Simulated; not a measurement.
A run. Input:

Input:
```yaml
crystal:
  lattice:
    - [5.6258453028, 3.2293895906, 0.0]
    - [-5.6258453028, 3.2293895906, 0.0]
    - [-3.6441728865, 0.0, 6.046603083]
  atoms:
    - { symbol: Ga, position: [0.8633079808, 0.2693996726, 0.3805223249] }
    - { symbol: Ga, position: [0.7306003274, 0.1366920192, 0.8805223249] }
    - { symbol: Ga, position: [0.55339941, 0.6415817011, 0.3707438425] }
    - { symbol: Ga, position: [0.3584182989, 0.44660059, 0.8707438425] }
    - { symbol: S, position: [0.572756696, 0.2527828795, 0.4973883891] }
    - { symbol: S, position: [0.7472171205, 0.427243304, 0.9973883891] }
    - { symbol: S, position: [0.2399660431, 0.585791131, 0.4879777843] }
    - { symbol: S, position: [0.414208869, 0.7600339569, 0.9879777843] }
    - { symbol: S, position: [0.0882894841, 0.0901642297, 0.0143576593] }
    - { symbol: S, position: [0.9098357703, 0.9117105159, 0.5143576593] }
kpoints:
  mp_grid: { grid: [5, 5, 5] }
  band_path:
    path:
      - [[0.0, 0.0, 0.0], [0.3622981681, 0.3622981681, 0.0]]  # Γ-C
      - [[-0.3622981681, 0.6377018319, 0.0], [-0.5, 0.5, 0.0], [0.0, 0.0, 0.0], [-0.5, 0.5, 0.5], [-0.26991366, 0.73008634, 0.5]]  # C_2-Y_2-Γ-M_2-D
      - [[0.26991366, 0.26991366, 0.5], [0.0, 0.0, 0.5], [0.0, 0.0, 0.0]]  # D_2-A-Γ
      - [[0.0, 0.5, 0.5], [0.0, 0.0, 0.0], [0.0, 0.5, 0.0]]  # L_2-Γ-V_2
      - [VBM, CBM]
    npoints: 12
hamiltonian:
  xc: r2scan
  pseudopotentials: { paw: { folder: ./paw }, kind: paw }
scf:
  n_extra_bands: 20
  convergence: { dr2_threshold: 0.0000000001 }
  occupations: { method: fixed }
checkpoint: { write: static.run }
output:
  forces: true
  stress: true
  eigenvalues: true
  cutoff_correction: 700 eV
  dos:
    e_range: [-15.0, 12.0]
    de: 0.05
    nscf_kmesh: { grid: [8, 8, 7] }
    projected: { site_lists: { cell: [Ga, S] } }
```

Output (shortened):

```
Pseudopotential: Ga, paw, valence charge 13
Pseudopotential: S, paw, valence charge 6
Functional definition: r2SCAN
Crystal: 10 atoms, lattice volume = 219.710 Å³
Basis set: ecut = 500 eV, 5567 PW (Γ), exchange–correlation on 192×192×216 points (64 copies of the dense FFT grid, shifted against one another)
Bands: 64, of which v1, the nominal top of the filled ones, is band 44 counted from 1 (43 counted from 0)
Symmetry: 2 space group operations
Space group: Cc (ITA 9), of the structure as read, at distance tolerance 6.0e-5 Å
k-points: 39 of 125 (time reversal used)
SCF iter   1: F=—  HF=-20604.798522 eV  |F-HF|=—  |Δ(HF+E_count)|=         —  Δρ=5.67e-2  dr2=3.94e0  dr2_τ=9.62e-2  ethr=3.10e-3  ⟨swp⟩=5.0  Hψ=8622  notcnv=0  defer=665
preconditioner: auto → Resta (q_TF=auto, 2.342 Å⁻¹)
SCF iter   2: F=—  HF=-20604.216025 eV  |F-HF|=—  |Δ(HF+E_count)|=   5.82e-1  Δρ=2.66e-2  dr2=9.32e-1  dr2_τ=8.08e-3  ethr=3.10e-3  ⟨swp⟩=3.0  Hψ=4750  notcnv=0  defer=633
SCF iter   3: F=—  HF=-20604.169985 eV  |F-HF|=—  |Δ(HF+E_count)|=   4.60e-2  Δρ=8.19e-3  dr2=1.00e-1  dr2_τ=1.89e-3  ethr=1.06e-3  ⟨swp⟩=2.0  Hψ=3701  notcnv=0  defer=679
SCF iter   4: F=—  HF=-20604.099923 eV  |F-HF|=—  |Δ(HF+E_count)|=   7.01e-2  Δρ=2.29e-3  dr2=1.04e-2  dr2_τ=2.97e-4  ethr=1.14e-4  ⟨swp⟩=2.7  Hψ=3721  notcnv=0  defer=702
SCF iter   5: F=—  HF=-20604.104706 eV  |F-HF|=—  |Δ(HF+E_count)|=   4.78e-3  Δρ=6.69e-4  dr2=1.13e-3  dr2_τ=1.14e-4  ethr=1.19e-5  ⟨swp⟩=3.0  Hψ=3678  notcnv=0  defer=702
SCF iter   6: F=—  HF=-20604.104869 eV  |F-HF|=—  |Δ(HF+E_count)|=   1.62e-4  Δρ=1.20e-4  dr2=4.52e-5  dr2_τ=2.46e-6  ethr=1.28e-6  ⟨swp⟩=2.0  Hψ=2740  notcnv=0  defer=702
SCF iter   7: F=—  HF=-20604.104894 eV  |F-HF|=—  |Δ(HF+E_count)|=   2.53e-5  Δρ=3.76e-5  dr2=3.41e-6  dr2_τ=2.14e-7  ethr=5.14e-8  ⟨swp⟩=2.0  Hψ=3139  notcnv=0  defer=627
SCF iter   8: F=—  HF=-20604.104846 eV  |F-HF|=—  |Δ(HF+E_count)|=   4.78e-5  Δρ=1.36e-5  dr2=6.05e-7  dr2_τ=6.29e-8  ethr=3.88e-9  ⟨swp⟩=2.2  Hψ=3332  notcnv=0  defer=612
SCF iter  12: F=-20604.104846 eV  HF=-20604.104846 eV  |F-HF|=2.55e-11  |Δ(HF+E_count)|=  6.58e-10  Δρ=1.40e-7  dr2=4.97e-11  dr2_τ=3.54e-12  ethr=1.00e-12  ⟨swp⟩=15.6  Hψ=19242  notcnv=0
SCF 1 converged in 12 iterations: F = -20604.104846 eV  dr2 = 4.97e-11
NSCF: frozen V_eff on 68 k-points
NSCF: frozen V_eff on 68 k-points
NSCF: frozen V_eff on 68 k-points
NSCF: frozen V_eff on 53 k-points
NSCF: frozen V_eff on 6 k-points
NSCF: frozen V_eff on 14 k-points
NSCF: frozen V_eff on 12 k-points
NSCF: frozen V_eff on 12 k-points
NSCF: frozen V_eff on 6 k-points
NSCF: frozen V_eff on 2 k-points
NSCF: frozen V_eff on 125 k-points
NSCF: frozen V_eff on 129 k-points
SCF converged after 12 iterations
Free energy (F): -20604.104846 eV
Harris-Foulkes:  -20604.104846 eV  (|F-HF|=2.55e-11)
Internal energy: -20604.104846 eV  (E = F + TS)
E sigma→0 (E₀):  -20604.104846 eV
Estimated correction to a cutoff of 700 eV: -0.008529 eV
Fermi energy:    5.113340 eV
--- Per-component energies (eV) ---
  E_band       = -427.884837
  E_kinetic    = 1073.707503
  E_local      = -8168.192711  (includes V_loc(G=0)·N_el)
  E_nonlocal   = -151.730525
  E_hartree    = 4654.402164
  E_xc         = -730.345894
  E_vxc        = -759.907719  (∫ρ·V_xc dr)
  E_paw        = -11739.579432  (= ΣΔE_a)
  E_vpaw       = -1768.044607  (= ΣTr[D̂ρ^β])
  E_aug_tail   = 0.000135  (compensation charges beyond the density's cutoff)
  E_vtau       = 37.478598  (kinetic-family band-sum trace: ∫τ·v_τ [+ j·A + Jᵃ·Aᵃ] dr)
  E_ewald      = -5539.095224
  E_core_change = -3.270862  (= ΣΔE_core)
  E_smearing   =  0.000000  (= −TS)
  E_closure    = 0.000000  (closes the sum)
  Σ components = -20604.104846   (vs F -20604.104846, Δ=0.00e0)
  [band-id]    e_kinetic+e_local+e_nonlocal+2·e_hartree+e_vxc+e_vpaw+e_augmentation_tail+e_vtau = -427.884997   (vs E_band -427.884837, Δ=-1.61e-4)
--- Forces (eV/Å), atoms counted from 1 ---
  atom   1  Ga    -0.00508075     0.00014360    -0.00168555
  atom   2  Ga    -0.00508075    -0.00014360    -0.00168555
  atom   3  Ga     0.00186706     0.00057022    -0.00186116
  atom   4  Ga     0.00186706    -0.00057022    -0.00186116
  atom   5  S      0.00341936     0.00422449     0.00207617
  atom   6  S      0.00341936    -0.00422449     0.00207617
  atom   7  S      0.00114814    -0.00115797     0.00129379
  atom   8  S      0.00114814     0.00115797     0.00129379
  atom   9  S     -0.00135545     0.00106848     0.00018932
  atom  10  S     -0.00135545    -0.00106848     0.00018932
  max |Σ_I F_I| component: 2.52e-5 eV/Å
--- Stress (GPa, compression-positive) ---
       -0.003721       0.000000       0.001479
        0.000000      -0.006469       0.000000
        0.001479       0.000000       0.000098
  P = ⅓ Tr σ = -0.0034 GPa (-0.034 kbar)
--- Band table (eV; the first three rows and the last of 39) ---
  k-point 0: bands = ["-10.3642", "-10.3368", "-10.3324", "-10.2881", "-10.2311", "-10.0541", "-10.0497", "-10.0419", "-10.0265", "-10.0247", "-10.0065", "-9.9878", "-9.9481", "-9.9367", "-9.9341", "-9.9321", "-9.9307", "-9.9246", "-9.9185", "-9.9151", …
  k-point 1: bands = ["-10.3571", "-10.3391", "-10.3320", "-10.2913", "-10.2263", "-10.0959", "-10.0529", "-10.0412", "-10.0291", "-10.0263", "-10.0031", "-9.9890", "-9.9486", "-9.9397", "-9.9336", "-9.9318", "-9.9277", "-9.9248", "-9.9192", "-9.9135", …
  k-point 2: bands = ["-10.3469", "-10.3432", "-10.3222", "-10.3028", "-10.2079", "-10.1649", "-10.0490", "-10.0428", "-10.0319", "-10.0294", "-9.9973", "-9.9922", "-9.9480", "-9.9447", "-9.9304", "-9.9297", "-9.9267", "-9.9267", "-9.9167", "-9.9131", …
  k-point 38: bands = ["-10.3638", "-10.3286", "-10.3212", "-10.2889", "-10.2336", "-10.1741", "-10.0401", "-10.0323", "-10.0247", "-10.0199", "-10.0063", "-9.9909", "-9.9501", "-9.9449", "-9.9424", "-9.9328", "-9.9271", "-9.9208", "-9.9130", "-9.9130", …
```

Cost: very roughly 17 core-minutes on shared cores.

The workflow started from a Materials Project entry (that database holds measured and hypothetical structures alike); the Crystallography Open Database files this formula in space group No. 9, but the cells were not matched. Whether it is the stable phase at ambient conditions was not checked. Symmetry was held in the r²SCAN relaxation; whether a distortion lowers the energy is not shown. Scalar-relativistic: spin–orbit coupling is off unless named, which matters more the heavier the elements.

Potentials: the earlier of the program's two PAW sets. The files were generated under PBE; for other functionals the program regenerates the frozen cores, and for LDA and PBEsol the local potential too.

The program is a plane-wave DFT code.
